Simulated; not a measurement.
SiC:
```cif
data_C3Si3
_chemical_formula_sum 'Si3 C3'
_space_group_name_H-M_alt 'P6222'
_space_group_IT_number 180
_space_group_name_Hall 'P 62 2 (0 0 4)'
_cell_length_a 3.06578
_cell_length_b 3.06578
_cell_length_c 7.03111
_cell_angle_alpha 90.000
_cell_angle_beta 90.000
_cell_angle_gamma 120.000
loop_
_atom_site_label
_atom_site_type_symbol
_atom_site_symmetry_multiplicity
_atom_site_Wyckoff_symbol
_atom_site_fract_x
_atom_site_fract_y
_atom_site_fract_z
_atom_site_occupancy
Si1 Si 3 d 0.50000 0.00000 0.50000 1
C1 C 3 c 0.50000 0.00000 0.00000 1
```

Relaxed at zero pressure with PBEsol (plane waves, PAW).

Task: The volume is lowered by 9 % and shape and atoms relax at that volume. What pressure results, and how do the axes share the change?

Result: 26.1 GPa; a -3.5 %, b -3.5 %, c -2.3 %; the energy rises by 65 meV/atom.

Task: The gap sampled on the k-mesh is 0.77 eV before. And after?

Result: 0.59 eV.

Task: Give the new structure.

Result: 
Space group P6₂22 (No. 180); a = b = 2.958 Å, c = 6.873 Å, α = β = 90.00°, γ = 120.00°

```
atom  site  symmetry       x       y       z
----  ----  --------  ------  ------  ------
Si      3d       222  0.5000  0.0000  0.5000
C       3c       222  0.5000  0.0000  0.0000
```

The phase is kept; no other phase was compared at this pressure.

Space group P6_222. The start of the workflow was typed in or built on a structure type; neither database checked (COD, Materials Project) lists it. It is not the phase usual at ambient conditions (space group No. 186, 216). Symmetry was held in the PBEsol relaxation; phonons on a q-mesh show no instability. Its formation energy is positive at this level, so this hypothetical phase is metastable at best.

Potentials: the later of the program's two PAW sets.
